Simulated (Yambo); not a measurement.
Here is the system:

```
SiBr3
1.0
    3.32396    -5.72565    -0.00063
    3.32396     5.72565    -0.00063
   -2.32201     0.00000     7.13509
Si Br
2 6
Direct
  0.45204   0.45204   0.33646
  0.54796   0.54796   0.66354
  0.74456   0.74456   0.25390
  0.25544   0.25544   0.74610
  0.42154   0.10346   0.23079
  0.57846   0.89654   0.76921
  0.89654   0.57846   0.76921
  0.10346   0.42154   0.23079
```

Workflow: norm-conserving PBEsol (Quantum ESPRESSO, 46 Ry, without SOC), then G0W0 in Yambo (2×2×2 Γ-centred k mesh, 393 bands and a 7 Ry block in the screening, 393 bands in G with the Bruneval-Gonze terminator, plasmon pole fitted at 27.2 eV).

Q: Give the PBEsol and G0W0 gaps between the band edges found on this mesh, and say where the edges lie.

A: Edges: (-0.5, -0.5, -0.5) → (0, 0, -0.5). PBEsol: 3.82 eV; G0W0: 6.09 eV. Nearest settings tried, and what they do to the gap: 245 bands in G: +1 meV; 172 bands in W: +1 meV; 3 Ry block (167 vectors against 563): -119 meV. Not varied: mesh. So the settings aren't converged at that level. The k mesh is coarse. Spin-orbit splittings are left out.

Geometry relaxed with PBE+D3(BJ).
